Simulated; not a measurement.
Structure search for SrCoSe

Theory: DFT PBE, scalar-relativistic, plane waves, PAW. All cells share a 420 eV cutoff and Γ-centred k meshes spaced at most about 0.3 Å⁻¹ (about 0.25 or finer for metals, 2π included). Spin is collinear.

The zero of energy is the elements' standard structures at the same level; no fitted shifts are applied.

All energies are static (0 K, no zero-point motion). Only the structures computed here compete, so a lower one can exist. No Hubbard U is applied to the 3d shell of Co. The reference form of Se is held partly by dispersion forces, which this level lacks. The magnetic state reached may not be the lowest.

Invented guesses were relaxed alike, and ends that match in structure, energy and magnetic state were merged. ΔE counts from the first row. Coordination counts Se atoms around Co and Sr (those within 1.25 times the shortest such distance or 1.15 times the sum of covalent radii; a plus sign parts nearer from farther groups). The ends were matched against large subsets of the Crystallography Open Database and the Materials Project, so a missing match doesn't prove that a structure is unreported.

```
#                            reached from  type and space group  atoms  Å³/atom  coordination  ΔE (meV/atom)  gap on mesh (eV)           moments  in databases
1                     LaCuSi type (P-6m2)       P-6m2 (No. 187)      3     21.5    Sr 6, Co 3              0              0.00  parallel, 0.7 μB      no match
2                    HfGeSe type (P4/nmm)      P4/nmm (No. 129)      6     24.0  Sr 4+1, Co 4             87              0.00  parallel, 1.1 μB      no match
3  ErCoC type (Pmmm), changed on relaxing      P4/mmm (No. 123)      3     27.8    Sr 4, Co 2            234              0.00  parallel, 1.3 μB      no match
```

The lowest: Space group P-6m2 (No. 187), hexagonal, a = 4.081 Å, c = 4.466 Å. Sr is surrounded by 6 Co at 3.25 Å, 6 Se at 3.25 Å and 6 Sr at 4.08 Å; around Co lie 3 Se at 2.36 Å and 6 Sr at 3.25 Å; Se is surrounded by 3 Co at 2.36 Å and 6 Sr at 3.25 Å. Its energy over the elements is −0.70 eV/atom. It lies below the elements, which doesn't yet make it stable against other compounds or structures. An observed structure of this formula, if there is one, may be missing.

```xyz
3
Lattice="4.0809 0.0000 0.0000 -2.0404 3.5341 0.0000 0.0000 0.0000 4.4655" Properties=species:S:1:pos:R:3 pbc="T T T"
Sr    0.0000    0.0000    0.0000
Co    0.0000    2.3561    2.2328
Se    2.0404    1.1780    2.2328
```

The second: Space group P4/nmm (No. 129), tetragonal, a = 4.033 Å, c = 8.851 Å. Sr has 4 Se at 3.12 Å, 4 Co at 3.27 Å, 1 Se at 3.89 Å and 4 Sr at 4.03 Å; Co is surrounded by 4 Se at 2.41 Å, 4 Co at 2.85 Å and 4 Sr at 3.27 Å; Se is surrounded by 4 Co at 2.41 Å and 4 Sr at 3.12 Å. Counting Se atoms around Co and Sr, the first has Sr 6, Co 3 and the second has Sr 4+1, Co 4. Cells relaxed within their symmetry can be saddle points. Some types were kept out of the candidates beforehand, so the set may lack a known form.
